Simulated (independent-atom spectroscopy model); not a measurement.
Model calculation of the angle-resolved photoelectron peak ratio of a uniform film on a substrate, with effective attenuation lengths from TPP-2M inelastic mean free paths (nominal band gaps) corrected for elastic scattering by the single-scattering albedo, Dirac-Hartree-Slater cross sections, magic-angle geometry in the dipole approximation. Angles are from the surface normal. Film Al (2.69 g/cm³) on MgO (3.58 g/cm³), photon energy 5414.7 eV, peaks Al 1s (film) and Mg 1s (substrate).

Attenuation lengths: 6.77 nm for the film peak in the film, 7.16 nm for the substrate peak in the film and 7.19 nm in the substrate.

**Question.** The model is R = R∞·[1 − exp(−d/(L_f cos θ))]/exp(−d/(L_s cos θ)), with L_f and L_s the lengths of the film and substrate peaks in the film, and R∞ = 1.432 the ratio of the two bulk signals. How thick is the film?

```
emission angle (°)  film/substrate ratio
                 0                 0.226
                10                 0.230
                20                 0.242
                30                 0.264
                40                 0.301
                45                 0.329
                50                 0.365
                55                 0.415
```

**Answer.** d = 1.0 nm. At normal emission 1 − exp(−d/L_f) = 0.137 and exp(−d/L_s) = 0.870, which gives R ≈ 0.226.
